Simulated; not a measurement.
Structures of MgBe: which is lowest?

Plane-wave DFT with scalar-relativistic PAW potentials, cutoff 420 eV, Γ-centred meshes chosen by cell and gap, Gaussian smearing with energies taken to zero width. Every cell was relaxed (cell and atoms) in a run of its own, within the symmetry of its start. Functional: PBEsol.

Relaxed structures (starts from databases or built by putting these elements on another compound's sites):
A. Pm-3m, 2 atoms in the computed cell, a = 3.071 Å; sites (symmetry × multiplicity) Be m-3m × 1, Mg m-3m × 1; start: built
B. P-6m2, 2 atoms in the computed cell, a = 2.869 Å, c = 4.234 Å; sites (symmetry × multiplicity) Mg -6m2 × 1, Be -6m2 × 1; start: built

Problem. Rank them by energy. Could pressure change the order?

Solution.
```tsv
structure	group	E − E(lowest) (meV/atom)	V (Å³/atom)	gap on mesh (eV)
A	Pm-3m	0.0	14.48	0.00
B	P-6m2	112	15.09	0.00
```

A is lowest, 112 meV/atom under B. The lowest is also the densest of these, so pressure wouldn't bring one of the others in at first order. Other structures may lie lower than all of these, and vibrations aren't counted.

Of two timed runs behind this (PBEsol cell relaxation; inputs of 2 atoms), the shorter needed 5.6 s of wall time and the longer 33 s, on one thread of Arm Neoverse V2 (where recorded). Some hosts were shared, so the times are rough. The program was a development build.
